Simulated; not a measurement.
Relaxed-ion elastic tensor of LiNbO$_{3}$ in space group R-3c (No. 167; Li on 6a, Nb on 6b, O on 18e) in GPa (Voigt order), PBEsol in a plane-wave PAW code; density 4.64 g/cm³, 10.58 Å³ per atom.

```
       1     2     3      4      5      6
-  -----  ----  ----  -----  -----  -----
1    281  71.0  99.8  -30.7    0.0    0.0
2   71.0   281  99.8   30.7    0.0    0.0
3   99.8  99.8   268    0.0    0.0    0.0
4  -30.7  30.7   0.0    101    0.0    0.0
5    0.0   0.0   0.0    0.0    101  -30.7
6    0.0   0.0   0.0    0.0  -30.7    105
```

Question: Is the crystal mechanically stable?

Answer: Yes: the smallest eigenvalue of C is 72.5 GPa.

Question: Work out the Voigt, Reuss and Hill averages.

Answer: K_V = 152, K_R = 152, K_H = 152; G_V = 98.9, G_R = 91.2, G_H = 95.1 GPa.

Question: Give Young's modulus, Poisson's ratio, Pugh's ratio and the universal anisotropy index.

Answer: E = 9KG/(3K + G) = 236 GPa; ν = 0.24; K/G = 1.60 (brittle by the Pugh limit of 1.75); A_U = 5G_V/G_R + K_V/K_R − 6 = 0.42.

Question: Estimate the sound speeds and the Debye temperature.

Answer: v_l = √((K + 4G/3)/ρ) = 7750 m/s, v_t = √(G/ρ) = 4530 m/s, mean 5020 m/s; Θ = (h/k)(3n/4πV)^(1/3) v_m = 681 K.

Question: Solve the Christoffel equation for the three sound speeds along x, y, z.

Answer: Eigenvalues of C_ijkl n_j n_l equal ρv². In km/s, slowest first: x 3.95, 5.37, 7.78; y 4.56, 4.76, 7.85; z 4.67, 4.67, 7.60.

Question: How much does each axis shrink under pressure?

Answer: Linear compressibilities β_i = Σ_j S_ij (j = 1 to 3): x 2.3, y 2.3, z 2.0 per TPa.

The workflow started from a Materials Project entry (that database holds measured and hypothetical structures alike); the Crystallography Open Database files this formula in space group No. 167, but the cells were not matched. It is not the phase usual at ambient conditions (space group No. 161). The PBEsol relaxation kept the symmetry of its start; whether a distortion lowers the energy is not shown. The run is not spin-polarised.

Potentials: the later of the program's two PAW sets.
